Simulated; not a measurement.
RaPt, relaxed from a CuAu-type start to space group Pm-3m (read at 0.02 Å)

Method: PBEsol, scalar-relativistic; no spin polarisation; PAW, 600 eV, Γ-centred 8×8×8 mesh, 0.05 eV Gaussian smearing; PAW files: the program's generated set soft_2.

```yaml
crystal:
  lattice:
    - [4.01619, 0.00000, 0.00000]
    - [0.00000, 4.01619, 0.00000]
    - [0.00000, 0.00000, 4.02486]
  atoms:
    - { symbol: Ra, position: [0.00000, 0.00000, 0.00000] }
    - { symbol: Pt, position: [0.50000, 0.50000, 0.50000] }
```

The structure was built from a prototype; whether the compound forms in it isn't claimed.

The pressure at this geometry is -5.1 GPa.

Q: Which orbitals carry the states at the Fermi level, and how many states are there?

A: Within 0.1 eV of it: Pt 5d 63 %, Pt 6s 33 % (shares among the projected shells; no valence p shell of Pt is among them). The Fermi level sits on a steep edge: the density of states is 1.0, 0.1 and 0.0 states/eV per cell at −0.1, 0 and +0.1 eV.

Density of states (tetrahedra, averaged over 0.5 eV; states/eV per cell of 2 atoms; energy in eV from the Fermi level):

| E (eV) | DOS |
| --- | --- |
| -3.60 | 0.1 |
| -3.10 | 0.2 |
| -2.60 | 0.5 |
| -2.10 | 1.8 |
| -1.60 | 4.7 |
| -1.10 | 7.9 |
| -0.60 | 7.0 |
| -0.10 | 1.8 |
| 0.40 | 0.1 |
| 0.90 | 0.3 |
| 1.40 | 0.8 |
| 1.90 | 1.6 |
| 2.40 | 1.3 |
| 2.90 | 1.4 |
| 3.40 | 2.3 |
| 3.90 | 2.1 |

These numbers lack spin–orbit coupling.

The PBEsol single point behind this (2 atoms in its input) took 12 s on 4 threads (processor not recorded). The program was a development build.
